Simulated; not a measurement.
Co (hcp, Mg type)

```xyz
2
Lattice="2.4573 0.0000 0.0000 -1.2286 2.1281 0.0000 0.0000 0.0000 3.9686" Properties=species:S:1:pos:R:3 pbc="T T T"
Co     1.2286     0.7094     0.9922
Co     0.0000     1.4187     2.9765
```

Two coordinates are scanned: the volume, and the ratio of the stretch along z (the conventional c axis) to the stretch across it. Atoms keep their fractional coordinates.

The numbers are results of PBEsol (plane waves to 420 eV, PAW, scalar-relativistic), not measurements. k mesh 22×22×12 (Γ-centred), Fermi-Dirac smearing 0.05 eV. Compression counts positive. With partly filled bands, the response to shear is sensitive to the k mesh, so small differences along c/a are uncertain. Co was relaxed with its symmetry unable to fall. Relaxed Co ends ferromagnetic. The relaxation of Co began in P-3m1 and ended in this group. Other magnetic orders were not checked, so this need not be the ground state. The last digit holds for this mesh only.

Changes of σzz (GPa) from the point V/V₀ = 1.000, (c/a)/(c/a)₀ = 1.000 when one coordinate moves alone (two changes are said to add if the coupling is within 5 % of the smaller one, nearly so within 20 %):

```
point                               change
----------------------------------  ------
V/V₀ = 1.000, (c/a)/(c/a)₀ = 0.880   29.11
V/V₀ = 1.000, (c/a)/(c/a)₀ = 0.940   14.45
V/V₀ = 0.960, (c/a)/(c/a)₀ = 1.000   10.96
V/V₀ = 0.980, (c/a)/(c/a)₀ = 1.000    5.19
V/V₀ = 1.020, (c/a)/(c/a)₀ = 1.000   -4.65
V/V₀ = 1.040, (c/a)/(c/a)₀ = 1.000   -8.78
V/V₀ = 1.000, (c/a)/(c/a)₀ = 1.060  -12.10
V/V₀ = 1.000, (c/a)/(c/a)₀ = 1.120  -21.31
```

Question: What is the change at V/V₀ = 0.980, (c/a)/(c/a)₀ = 0.880, where both move, and how far is it from the sum?

Answer: The sum of the single changes is 5.19 + (29.11) = 34.30; the calculation gives 35.73, so the coupling contributes 1.43 (over 20 % of the smaller single change, not additive).

Question: What is the change at V/V₀ = 0.960, (c/a)/(c/a)₀ = 1.120, where both move, and how far is it from the sum?

Answer: The sum of the single changes is 10.96 + (-21.31) = -10.35; the calculation gives -13.92, so the coupling contributes -3.57 (over 20 % of the smaller single change, not additive).

Question: What is the change at V/V₀ = 0.980, (c/a)/(c/a)₀ = 0.940, where both move, and how far is it from the sum?

Answer: The sum of the single changes is 5.19 + (14.45) = 19.64; the calculation gives 20.56, so the coupling contributes 0.92 (under 20 % of the smaller single change, nearly additive).

(Under strain, the slope of the energy per volume gives the stress and its curvature an elastic modulus.)
